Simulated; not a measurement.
One starting cell of MgB2 (a generated cell, MgB2 placed in the AFLOW prototype A2B_hP6_191_h_e (C_h, as in Cu2Te)) was relaxed twice with the program (plane waves, PAW, scalar-relativistic): with PBEsol at 420 eV and with PBE at 420 eV. The PBEsol result:

```cif
data_B4Mg2
_chemical_formula_sum 'B4 Mg2'
_space_group_name_H-M_alt 'P 1'
_space_group_IT_number 1
_cell_length_a 3.08780
_cell_length_b 3.08780
_cell_length_c 8.01356
_cell_angle_alpha 90.000
_cell_angle_beta 90.000
_cell_angle_gamma 120.000
loop_
_space_group_symop_operation_xyz
  'x, y, z'
loop_
_atom_site_label
_atom_site_type_symbol
_atom_site_fract_x
_atom_site_fract_y
_atom_site_fract_z
_atom_site_occupancy
B1 B 0.33333 0.66667 0.11821 1
B2 B 0.66667 0.33333 0.11821 1
B3 B 0.66667 0.33333 0.88179 1
B4 B 0.33333 0.66667 0.88179 1
Mg1 Mg 0.00000 0.00000 0.31759 1
Mg2 Mg 0.00000 0.00000 0.68241 1
```

```
quantity                                                                                       PBEsol     PBE
---------------------------------------------------------------------------------------------  ------  ------
space group                                                                                    P6/mmm  P6/mmm
volume (Å³/atom)                                                                                11.03       …
a (Å)                                                                                           3.088       …
c (Å)                                                                                           8.014       …
gap (eV, no spin-orbit coupling)                                                                 0.00       …
highest phonon at the sampled q (cm⁻¹)                                                            755       …
softest mode (cm⁻¹)                                                                              260i       …
energy after following the soft phonon mode at Γ (C2/m), against the parent (eV/atom)           -0.19       …
energy after following the soft phonon mode at (0, 0, ½) (Cmcm), against the parent (eV/atom)   -0.15       …
```

### Question
Fill in the PBE column.

### Answer

- volume (Å³/atom), PBE: 11.19
- a (Å), PBE: 3.101
- c (Å), PBE: 8.064
- gap (eV, no spin-orbit coupling), PBE: 0.00
- highest phonon at the sampled q (cm⁻¹), PBE: 735
- softest mode (cm⁻¹), PBE: 250i
- energy after following the soft phonon mode at Γ (C2/m), against the parent (eV/atom), PBE: -0.19
- energy after following the soft phonon mode at (0, 0, ½) (Cmcm), against the parent (eV/atom), PBE: -0.14

Both levels end in the same structure; PBE's volume is 1.5 % larger. Neither column is exact.

No spin polarisation in the result.

The run could not lose the symmetry of its start.

The first start was generated by placing the elements on the sites of a structure type. A measured structure of MgB2 has the same space group, P6/mmm (No. 191); the sites were not compared with it.

The program is a first-principles code.
